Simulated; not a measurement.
**Is this LaSc3F2 stable against decomposition?**

Theory: DFT PBE, scalar-relativistic, plane waves, PAW. All cells share a 420 eV cutoff and Γ-centred k meshes spaced about 0.3 Å⁻¹ or finer (0.25 for metals, 2π included). Spin is collinear in cells that carry moments; the others ran without spin or lost their moments.

Energies over the elements count from the elements' standard structures at the same level (F₂ as a molecule), with no fitted energy shifts.

These are static total energies at zero pressure. The magnetic state reached may not be the lowest.

The competitors are the elements and 3 reference phases of this chemical system (from databases or known types: LaF2, LaF3, ScF3), relaxed at the same level; other known phases may be missing.

The candidate was reached from: a cell proposed by chemical analogy.

```yaml
crystal:
  lattice:
    - [3.85937, 0.00000, 0.00000]
    - [0.00000, 3.85937, 0.00000]
    - [0.00000, 0.00000, 8.66559]
  atoms:
    - { symbol: La, position: [0.50000, 0.50000, 0.78682] }
    - { symbol: Sc, position: [0.00000, 0.00000, 0.13240] }
    - { symbol: Sc, position: [0.00000, 0.00000, 0.52615] }
    - { symbol: Sc, position: [0.50000, 0.50000, 0.37767] }
    - { symbol: F, position: [0.00000, 0.50000, 0.02198] }
    - { symbol: F, position: [0.50000, 0.00000, 0.02198] }
```

The lowest competing mixture at this composition:

```
phase      space group             source  share of atoms  ΔE_f (eV/atom)
   La                -            element          0.0556           0.000
   Sc                -            element          0.5000           0.000
 LaF3  P-3c1 (No. 165)  Materials Project          0.4444          -4.139
```

Problem. What are the hull's energy here, the candidate's formation energy and its margin?

Solution. The hull lies at -1.839 eV/atom, the weighted sum of the last column. The candidate has -1.586 eV/atom, which is 0.25 eV/atom above it. The margin is far too high for a likely synthesis.
